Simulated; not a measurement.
SnS (rock salt)

```xyz
2
Lattice="0.0000 2.9244 2.9244 2.9244 0.0000 2.9244 2.9244 2.9244 0.0000" Properties=species:S:1:pos:R:3 pbc="T T T"
Sn     2.9244     2.9244     2.9244
S      0.0000     0.0000     0.0000
```

This relaxed cell (volume V₀) is scaled evenly in all directions, its shape held. Symmetry pins the atoms to their sites.

Method: PBE (plane waves to 420 eV, PAW, scalar-relativistic). k mesh 10×10×10 (Γ-centred), Fermi-Dirac smearing 0.05 eV. Compression counts positive. At this level the bands of SnS touch or barely overlap. SnS was relaxed with its symmetry unable to fall. The relaxation of SnS began in P3_121 and ended in this group. This is one of several known forms of SnS; the measured ambient cells at hand have space group No. 62.

At one point of the scan the stress tensor (GPa) is:

```
   -4.4      0.0      0.0
    0.0     -4.4      0.0
    0.0      0.0     -4.4
```

Q: Which point is it?
A. V/V₀ = 1.107
B. V/V₀ = 1.053
C. V/V₀ = 1.080
D. V/V₀ = 1.160

A: A, V/V₀ = 1.107

(A scan under strain: stresses follow from slopes of the energy per volume, elastic moduli from its curvatures.)
